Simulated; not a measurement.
**BeC2F2 and its competing phases**

Theory: DFT PBE+D3(BJ), scalar-relativistic, plane waves, PAW. All cells share a 420 eV cutoff and Γ-centred k meshes spaced at most about 0.3 Å⁻¹ (about 0.25 or finer for metals, 2π included). No spin polarisation.

The zero of energy is the elements' standard structures at the same level (F₂ as a molecule); no fitted shifts are applied.

Temperature and zero-point effects are left out.

The competitors are the elements and 6 reference phases of this chemical system (from databases or known types: Be2C, BeF2, C11F7, C3F4, C9F8, CF4), relaxed at the same level; some compounds that the Crystallography Open Database lists (C37F21, C3F5, C5F4, CF) aren't among them, so the margin is a lower bound.

The candidate was reached from: two kinds of sheet stacked in turn.

```
Be C F
1.0
     2.50226    0.00000    0.00000
    -1.25113    2.16702    0.00000
     0.00000    0.00000    8.29721
Be C F
1 2 2
Direct
  0.00000 0.00000 0.00000
  0.66667 0.33333 0.50003
  0.33333 0.66667 0.49997
  0.66667 0.33333 0.11149
  0.33333 0.66667 0.88851
```

Q: Into what would it decompose?

A: Its formation energy is -1.708 eV/atom. The lowest competing mixture at this composition is this:

```json
{"phase": "C", "space group": "-", "source": "element", "share of atoms": "0.4000", "ΔE_f (eV/atom)": "-0.0004"}
{"phase": "BeF2", "space group": "P3_121 (No. 152)", "source": "Materials Project", "share of atoms": "0.6000", "ΔE_f (eV/atom)": "-3.209"}
```

The lowest database cell of C (-0.0004) lies slightly below the reference, hence the non-zero entry.

The mixture lies at -1.926 eV/atom, and the candidate lies at least 0.22 eV/atom above it. The candidate matches no cell in the subsets of the Crystallography Open Database and the Materials Project at hand. A phase this far over the hull is unlikely to be made. It holds C–C nets (shortest 1.44 Å).
